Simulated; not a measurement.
TaGe2P4:
```xyz
7
Lattice="3.6213 0.0000 0.0000 -1.8107 3.1361 0.0000 0.0000 0.0000 46.0000" Properties=species:S:1:pos:R:3 pbc="T T F"
P      0.0000     2.0908    18.1747
Ge     1.8107     1.0454    19.2351
P      1.8107     1.0454    21.5717
Ta     0.0000     0.0000    23.0000
P      1.8107     1.0454    24.4283
Ge     1.8107     1.0454    26.7649
P      0.0000     2.0908    27.8253
```
Free-standing layer in the xy plane with vacuum along z and no interaction between images.

Relaxed with PBE. Special points in fractions of this cell's reciprocal vectors: Γ (0.000, 0.000, 0.000); M (0.500, 0.000, 0.000); K (0.333, 0.333, 0.000).

Q: List the band energies nearest the Fermi level at these points for PBE with spin–orbit coupling (plane waves, PAW).

A: In eV from the Fermi level; about four levels below and three above (degenerate sets whole), none deeper than 8.9 eV; points with the same levels are listed once.

| k | below | above |
|---|---|---|
| Γ | -0.69 -0.69 -0.55 -0.55 | 0.45 0.45 2.02 2.02 |
| M | -0.78 -0.78 -0.40 -0.40 | 1.34 1.34 1.56 1.56 |
| K | -1.65 -1.63 -1.57 -1.54 | 0.63 1.02 1.31 |

Space group P-6m2 (MA2Z4 (prismatic core, outer Z over the empty site)-type). The layer was typed in or built on a layer type; whether it exists free-standing was not checked. The cell was relaxed with PBE under the symmetry of its start; whether a distortion lowers the energy is not shown. The workflow began spin-polarised and lost its moments. The levels are those of the non-magnetic state. The cell computed holds one Ta atom, so antiferromagnetic order between Ta atoms was not within reach.

Potentials: the later of the program's two PAW sets.
